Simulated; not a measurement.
# Calculated with an electronic-structure code: InICl, settings compared

input.yaml:

```yaml
crystal:
  lattice:
    - [4.44975, 0.0, 0.0]
    - [0.0, 4.44975, 0.0]
    - [0.0, 0.0, 9.240996]
  atoms:
    - { symbol: In, position: [0.25, 0.25, 0.16392] }
    - { symbol: In, position: [0.75, 0.75, 0.83608] }
    - { symbol: I, position: [0.25, 0.25, 0.66297] }
    - { symbol: I, position: [0.75, 0.75, 0.33703] }
    - { symbol: Cl, position: [0.75, 0.25, 0.0] }
    - { symbol: Cl, position: [0.25, 0.75, 0.0] }
  symmetry: { tolerance: 0.0003 }
kpoints:
  mp_grid: { grid: [4, 4, 2], shift: [0, 0, 0] }
magnetization:
  spin_polarized: false
scf:
  occupations: { method: fermi_dirac }
hamiltonian:
  pseudopotentials: { kind: paw }
  xc: pbe
basis:
  ecutwfc: 420
output:
  forces: true
  stress: true
  eigenvalues: true
  write_density: true
  write_potential: true
  elf: true
  volumetric_format: npy
```

The command:

```bash
dft run input.yaml --threads 1 --pin off --max-ram 2560MiB --backend cpu --events-out ev --progress --plain --runs-dir out
```

Origin of the cell: a known structure type with other elements, at an estimated volume, so it need not be a known compound.

The smearing width isn't typed, so it takes its default of 0.1 eV.

Output of this run (shortened):

```
Pseudopotentials: kind: paw
Pseudopotential: In, paw, valence charge 13, recommended cutoff 420 eV (normal), In.paw
Pseudopotential: I, paw, valence charge 17, recommended cutoff 420 eV (normal), I.paw
Pseudopotential: Cl, paw, valence charge 7, recommended cutoff 420 eV (normal), Cl.paw
Functional definition: PBE
  exchange = pbe_x(kappa = kappa, mu = beta*pi^2/3)
  correlation = pbe_c(beta = beta)
Crystal: 6 atoms, lattice volume = 182.974 Å³
Basis set: ecut = 420 eV, 3599 PW (Γ), exchange–correlation on 60×60×128 points (8 copies of the dense FFT grid, shifted against one another)
Bands: 45, of which v1, the nominal top of the filled ones, is band 37 counted from 1 (36 counted from 0)
Symmetry: 16 space group operations
Space group: P4/nmm (ITA 129), of the structure as read, at distance tolerance 1.7e-3 Å
[… 7 lines left out …]
Initial density: superposition of atomic densities (neutral atoms: chi_scale 0, normalization atom), corrected by the library's trained network
Functional: x = pbe(κ = 0.804, μ = 0.219515), c = pbe(β = 0.066725)
SCF iter   1: F=—  HF=-28383.038562 eV  Δρ=3.00e-3  dr2=6.72e-2  defer=8
SCF iter   2: F=—  HF=-28383.028123 eV  Δρ=1.85e-3  dr2=7.49e-3  defer=15
SCF iter   3: F=—  HF=-28383.027240 eV  Δρ=1.17e-3  dr2=4.71e-3  defer=15
SCF iter   4: F=—  HF=-28383.025809 eV  Δρ=1.86e-4  dr2=9.09e-5  defer=15
SCF iter   5: F=—  HF=-28383.025805 eV  Δρ=6.80e-5  dr2=1.89e-5  defer=15
SCF iter   6: F=—  HF=-28383.025802 eV  Δρ=2.62e-5  dr2=3.85e-6  defer=15
SCF iter   7: F=—  HF=-28383.025802 eV  Δρ=1.13e-5  dr2=2.37e-7  defer=15
SCF iter   8: F=-28383.025802 eV  HF=-28383.025802 eV  Δρ=4.11e-6  dr2=3.85e-8
SCF 1 converged in 8 iterations: F = -28383.025802 eV  dr2 = 3.85e-8
SCF converged after 8 iterations
Free energy (F): -28383.025802 eV
Harris-Foulkes:  -28383.025802 eV  (|F-HF|=2.55e-8)
Internal energy: -28382.894869 eV  (E = F + TS)
E sigma→0 (E₀):  -28382.960335 eV
Entropy (-TS):   -0.130933 eV (-21.822 meV/atom)
Fermi energy:    6.214627 eV
--- Per-component energies (eV) ---
  E_band       = -903.282694
  E_kinetic    = 1184.412009
  E_local      = -7070.793510  (includes V_loc(G=0)·N_el)
  E_nonlocal   = 610.177381
  E_hartree    = 3249.126548
  E_xc         = -900.766880
  E_vxc        = -699.123205  (∫ρ·V_xc dr)
  E_paw        = -19256.727117  (= ΣΔE_a)
  E_vpaw       = -1426.210452  (= ΣTr[D̂ρ^β])
  E_aug_tail   = 0.000207  (compensation charges beyond the density's cutoff)
  E_ewald      = -6198.323505
  E_smearing   = -0.130933  (= −TS)
  Σ components = -28383.025802   (vs F -28383.025802, Δ=0.00e0)
--- Forces (eV/Å), atoms counted from 1 ---
  atom   1  In     0.000000     0.000000     2.005505
  atom   2  In    -0.000000     0.000000    -2.005505
  atom   3  I      0.000000     0.000000     0.209731
  atom   4  I      0.000000     0.000000    -0.209731
  atom   5  Cl     0.000000     0.000000    -0.000000
  atom   6  Cl     0.000000     0.000000     0.000000
  max |Σ_I F_I| component: 8.33e-17 eV/Å
--- Stress (GPa, compression-positive) ---
        2.886975       0.000000       0.000000
        0.000000       2.886975       0.000000
        0.000000       0.000000       4.558503
  P = ⅓ Tr σ = 3.4442 GPa (34.442 kbar)
```

The same input was run again with these changes:

1. `scf.algorithm` default → density_mixing
2. `kpoints.mp_grid.grid` [4, 4, 2] → [3, 3, 1]; `scf.occupations.method` fermi_dirac → gaussian; `scf.occupations.width` default → 0.001
3. `kpoints.mp_grid.grid` [4, 4, 2] → [4, 3, 3]; `scf.max_iter` default → 50

```tsv
run	end	SCF iterations	P (GPa)	max force component (eV/Å)	moment (μB)	ΔE(σ→0) (meV/atom)
base	converged	8	3.44	2.006	–	0
1	converged	8	3.44	2.006	–	0.00
2	converged	21	3.03	2.024	–	-17.05
3	converged	8	3.43	2.003	–	-0.40
```

Energies are compared only where functional, datasets, charge and starting cell are the same.

Not properties of the system: run 2 (too coarse or loose: `kpoints.mp_grid.grid` = [3, 3, 1]).

Caveats of the base run: no spin, though holes on the anions or broken bonds may carry moments; no spin-orbit coupling, though heavy elements are present; the k mesh is coarse if the cell is a metal.

Run 3: the k mesh keeps only part of the crystal's symmetry.

The base run took 8.4 s of wall time on 1 CPU thread(s) of a shared host, from the program's own first density.
